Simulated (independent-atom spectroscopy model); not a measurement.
SnO₂: X-ray fluorescence

Material: SnO₂, density 6.95 g/cm³ (nominal value). Simulated primary fluorescence of a thick homogeneous sample (Sherman equation, xraylib cascade cross sections); no secondary enhancement or detector response. Only a fixed set of main lines is modelled (Kα, Kβ; from Sc Lℓ, Lη, Lα, Lβ1-4,6,15, Lγ1-3; from Gd Mα and Mβ, which are rough), and Siegbahn partners within 80 eV are merged at their weighted mean. Lines under 1 keV or 0.3 % are left out.

Conditions: 22.163 keV photons, incidence 45°, take-off 45° from the surface.

| energy (keV) | assignment | relative intensity | depth (μm) |
| --- | --- | --- | --- |
| 3.045 | Sn Lℓ | 2.8 | 1.9 |
| 3.272 | Sn Lη | 1.2 | 2.3 |
| 3.443 | Sn Lα1,2 | 100.0 | 2.6 |
| 3.663 | Sn Lβ1 | 53.3 | 3.1 |
| 3.734 | Sn Lβ3,4 | 55.3 | 3.2 |
| 3.792 | Sn Lβ6 | 0.96 | 3.3 |
| 3.905 | Sn Lβ2,15 | 16.1 | 3.6 |
| 4.132 | Sn Lγ1 | 3.0 | 1.4 |
| 4.376 | Sn Lγ2,3 | 4.2 | 1.2 |

The depth is the 1/e sampling depth of each line in this geometry.

No peak is listed for O: its lines are not excited, lie outside the range or fall under the cut.
